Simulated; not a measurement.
The end point of a relaxation of GaAs. Method: PBEsol (plane waves to 420 eV, PAW, scalar-relativistic).

```xyz
4
Lattice="4.0718 0.0000 0.0000 0.0000 4.0718 0.0000 0.0000 0.0000 4.4867" Properties=species:S:1:pos:R:3 pbc="T T T"
Ga     2.0359     0.0000     2.2440
Ga     0.0000     2.0359     2.2427
As     0.0000     0.0000     0.0000
As     2.0359     2.0359     0.0000
```

Determine the symmetry and give the standard cell with its independent sites.

Space group P4/mmm (No. 123); a = b = 2.879 Å, c = 4.487 Å, α = β = γ = 90.00°

| atom | site | symmetry | x | y | z |
|---|---|---|---|---|---|
| Ga | 1d | 4/mmm | 0.5000 | 0.5000 | 0.5000 |
| As | 1a | 4/mmm | 0.0000 | 0.0000 | 0.0000 |

This is the AFLOW prototype AB_tP2_123_a_d (L1_0, as in CuAu).

Give the shortest distances between elements (the closest pairs, up to four, under 3.6 Å).

As–As 2.88 Å; Ga–Ga 2.88 Å; As–Ga 3.03 Å.

```yaml
volume_per_atom: 18.60 Å³
band_gap: no gap (metallic)
Density of states at the Fermi level: about 0.53 states/eV/atom (0.05 eV Fermi–Dirac broadening, 12×12×11 k-mesh)
```

No spin polarisation in the result.

The run could not lose the symmetry of its start.

The first start was generated by placing the elements on the sites of a structure type. Materials Project lists a structure of GaAs in the same space group, P4/mmm (No. 123); the sites were not compared with it, nor with measured phases. Known forms of GaAs include space group No. 216.
